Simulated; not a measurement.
A starting guess for PtSe₂:

```yaml
crystal:
  lattice:
    - [0.00000, 3.01237, 3.01237]
    - [3.01237, 0.00000, 3.01237]
    - [3.01237, 3.01237, 0.00000]
  atoms:
    - { symbol: Pt, position: [0.00000, 0.00000, 0.00000] }
    - { symbol: Se, position: [0.25000, 0.25000, 0.25000] }
    - { symbol: Se, position: [0.75000, 0.75000, 0.75000] }
```

What pressure does plane-wave PAW PBE find here?

18.9 GPa.

Cell and atoms are relaxed under the start's symmetry. What changes?

The volume grows by 13.8 % and the energy changes by -132 meV/atom; space group Fm-3m. Structure at the end of this first relaxation, on a coarse k-mesh:
```yaml
crystal:
  lattice:
    - [0.00000, 3.14541, 3.14541]
    - [3.14541, 0.00000, 3.14541]
    - [3.14541, 3.14541, 0.00000]
  atoms:
    - { symbol: Pt, position: [0.00000, 0.00000, 0.00000] }
    - { symbol: Se, position: [0.25000, 0.25000, 0.25000] }
    - { symbol: Se, position: [0.75000, 0.75000, 0.75000] }
```

The cell is a constructed one: a structure type filled with these elements; neither database checked (COD, Materials Project) lists it. COD files the formula under space group No. 164, so this cell is another polymorph or a model. Whether it is the stable phase at ambient conditions was not checked. Symmetry was held in the PBE relaxation; its stability against distortions is not shown here. The run is not spin-polarised. Spin–orbit coupling is left out wherever it is not named.

Potentials: the later of the program's two PAW sets.
